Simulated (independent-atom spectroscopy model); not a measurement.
Simulated: specular X-ray reflectivity by Parratt recursion with Névot-Croce roughness and Henke factors; no beam divergence or background; θ is the grazing angle of incidence, not 2θ. Photon energy 6930.3 eV (λ = 1.7890 Å).

Q: A film of Ag lies on InP (density 4.81 g/cm³, roughness 0.88 nm). What thickness, density and surface roughness give this curve?

(θ (°), log₁₀ R): (0.070, -0.01), (0.090, -0.02), (0.110, -0.02), (0.130, -0.03), (0.150, -0.03), (0.170, -0.04), (0.190, -0.04), (0.210, -0.05), (0.230, -0.05), (0.250, -0.06), (0.270, -0.06), (0.290, -0.07), (0.310, -0.08), (0.330, -0.09), (0.350, -0.10), (0.370, -0.11), (0.390, -0.12), (0.410, -0.14), (0.430, -0.16), (0.450, -0.20), (0.470, -0.25), (0.490, -0.33), (0.510, -0.47), (0.530, -0.64), (0.550, -0.78), (0.570, -0.93), (0.590, -1.03), (0.610, -1.12), (0.630, -1.27), (0.650, -1.30), (0.670, -1.37), (0.690, -1.53), (0.710, -1.55), (0.730, -1.55), (0.750, -1.71), (0.770, -1.81), (0.790, -1.75), (0.810, -1.80), (0.830, -1.99), (0.850, -2.02), (0.870, -1.94), (0.890, -2.02), (0.910, -2.21), (0.930, -2.22), (0.950, -2.13), (0.970, -2.19), (0.990, -2.38), (1.010, -2.41), (1.030, -2.31), (1.050, -2.34), (1.070, -2.52), (1.090, -2.60), (1.110, -2.49), (1.130, -2.48), (1.150, -2.63), (1.170, -2.76), (1.190, -2.68), (1.210, -2.62), (1.230, -2.71), (1.250, -2.88)

A: The curve was made with thickness 53.4 nm, density 10.14 g/cm³ and roughness 0.28 nm. In a fit the fringe spacing fixes the thickness, the fringe contrast, and the critical angle where the film's is the higher one, the density, and the decay at high angle the roughness. Three successive clear minima on this grid, from 1.01° to 1.17°, give λ/(2Δsin θ) ≈ 64 nm without a refraction correction.
